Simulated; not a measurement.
ZnGeP2 (chalcopyrite)

Space group I-42d (No. 122); a = 5.500 Å, b = 5.500 Å, c = 10.844 Å, α = 90.00°, β = 90.00°, γ = 90.00°

```tsv
atom	site	symmetry	x	y	z
Zn	4a	-4..	0.0000	0.0000	0.0000
Ge	4b	-4..	0.0000	0.0000	0.5000
P	8d	.2.	0.2500	0.2466	0.3750
```
(The calculation used a cell of 8 atoms; values per cell refer to that cell.)

This relaxed cell (volume V₀) is scaled evenly in all directions, its shape held. The atoms relax within the cell's symmetry.

The numbers are results of PBE (plane waves to 420 eV, PAW, scalar-relativistic), not measurements. k mesh 9×9×9 (Γ-centred), Fermi-Dirac smearing 0.05 eV. The energy includes the smearing's −TS. With the shape held, the modulus is that of even scaling; a crystal free to change shape is softer. Relaxed ZnGeP2 has the space group of a phase filed in the COD or a table of measured cells, and wasn't matched to it further. ZnGeP2 was relaxed with its symmetry unable to fall. ΔE is measured from the relaxed starting cell.

| V (Å³/atom) | ΔE (meV/atom) |
|---|---|
| 19.272 | 19.2 |
| 19.477 | 13.1 |
| 19.682 | 8.2 |
| 19.887 | 4.5 |
| 20.092 | 2.0 |
| 20.297 | 0.5 |
| 20.502 | 0.0 |
| 20.707 | 0.5 |
| 20.912 | 1.8 |
| 21.117 | 4.0 |
| 21.322 | 7.1 |
| 21.527 | 10.8 |
| 21.732 | 15.3 |

### Question
What bulk modulus at fixed cell shape B₀ follows from a third-order Birch-Murnaghan fit?

### Answer
74.2 GPa.

### Question
What is the fitted pressure derivative B₀′?

### Answer
4.6.

(Under strain, the slope of the energy per volume gives the stress and its curvature an elastic modulus.)
